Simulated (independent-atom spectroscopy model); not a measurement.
## X-ray reflectivity of Ga₂O₃ / Cu / Al / SnO₂ / Si

Model calculation of the specular X-ray reflectivity by Parratt recursion with Névot-Croce roughness and Henke factors; no beam divergence or background; θ is the grazing angle of incidence, not 2θ. Photon energy 17479.3 eV; layers from the top.

```
layer  density (g/cm³)  thickness (nm)  roughness of its top (nm)
Ga₂O₃             5.03            31.9                       0.22
   Cu             7.82            1.65                       0.36
   Al             2.47            22.3                       0.32
 SnO₂             6.37            14.2                       0.48
   Si             2.33       substrate                       0.68
```

(θ (°), log₁₀ R): (0.060, -0.02), (0.070, -0.02), (0.080, -0.02), (0.090, -0.03), (0.100, -0.03), (0.110, -0.04), (0.120, -0.05), (0.130, -0.07), (0.140, -0.12), (0.150, -0.62), (0.160, -2.66), (0.170, -0.36), (0.180, -1.15), (0.190, -1.01), (0.200, -1.29), (0.210, -1.25), (0.220, -2.04), (0.230, -1.97), (0.240, -2.62), (0.250, -1.26), (0.260, -1.24), (0.270, -2.21), (0.280, -2.02), (0.290, -2.22), (0.300, -2.10), (0.310, -1.78), (0.320, -2.20), (0.330, -3.59), (0.340, -2.83), (0.350, -1.98), (0.360, -1.86), (0.370, -2.43), (0.380, -3.72), (0.390, -3.15), (0.400, -3.21), (0.410, -2.18), (0.420, -2.10), (0.430, -2.59), (0.440, -3.95), (0.450, -3.53), (0.460, -2.76), (0.470, -2.59), (0.480, -2.81), (0.490, -2.93), (0.500, -3.17), (0.510, -3.22), (0.520, -2.60), (0.530, -2.57), (0.540, -3.05), (0.550, -3.54), (0.560, -3.85), (0.570, -3.96), (0.580, -3.08), (0.590, -2.90), (0.600, -2.96), (0.610, -3.24), (0.620, -3.98), (0.630, -3.51), (0.640, -3.32), (0.650, -3.46)

The reflectivity stays below one half from 0.15° on. Away from its ends the grid shows 14 minima deeper than 0.02 in log₁₀ R, and log₁₀ R is -3.5 at 0.65°. Above the critical angle this step would barely resolve the fastest fringes.
